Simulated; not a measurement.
RaS (WC-type structure)

Method: PBE with spin–orbit coupling; two-component spinors; PAW, 600 eV, Γ-centred 6×6×6 mesh, 0.05 eV Gaussian smearing; PAW files: the program's generated set soft_2.

Space group P-6m2 (No. 187). a = 4.494 Å, b = 4.494 Å, c = 4.087 Å, α = 90.00°, β = 90.00°, γ = 120.00°
```
atom  site  symmetry       x       y       z
  Ra    1a      -6m2  0.0000  0.0000  0.0000
   S    1f      -6m2  0.6667  0.3333  0.5000
```

This is a trial structure: the heavier alkaline earths' oxides and chalcogenides take the rock-salt structure.

The pressure at this geometry is -0.1 GPa.

Question: Which orbitals make up the states within about 0.6 eV of the valence edge?

Answer: S 3p 95 % (shares among the projected shells); the gap is 2.01 eV. The projected shells catch only 28 % of the states at the conduction edge, which lie mostly on empty orbitals that aren't projected.

Density of states (tetrahedra, averaged over 0.3 eV; states/eV per cell of 2 atoms; energy in eV from the Fermi level):

| E (eV) | DOS |
| --- | --- |
| -3.40 | 0.01 |
| -3.10 | 0.18 |
| -2.80 | 2.80 |
| -2.50 | 3.48 |
| -2.20 | 2.33 |
| -1.90 | 3.68 |
| -1.60 | 6.65 |
| -1.30 | 0.86 |
| -1.00 | 0.01 |
| -0.70 | 0.00 |
| -0.40 | 0.00 |
| -0.10 | 0.00 |
| 0.20 | 0.00 |
| 0.50 | 0.00 |
| 0.80 | 0.00 |
| 1.10 | 0.01 |
| 1.40 | 0.06 |
| 1.70 | 0.52 |
| 2.00 | 1.69 |
| 2.30 | 2.76 |
| 2.60 | 1.60 |
| 2.90 | 0.62 |
| 3.20 | 0.54 |
| 3.50 | 1.71 |

Formal charges Ra²⁺, S²⁻ balance and leave closed shells on every ion, so a band insulator is expected, and the gap is 2.01 eV.

Semilocal functionals underestimate band gaps, commonly by a third or more.

Wall-clock times with 2 atoms in the input: PBE single point with spin-orbit coupling, 30 s; PBE single point, 38 s. They ran on 2 threads (processor not recorded). This isn't a like-for-like benchmark. The program was a development build.
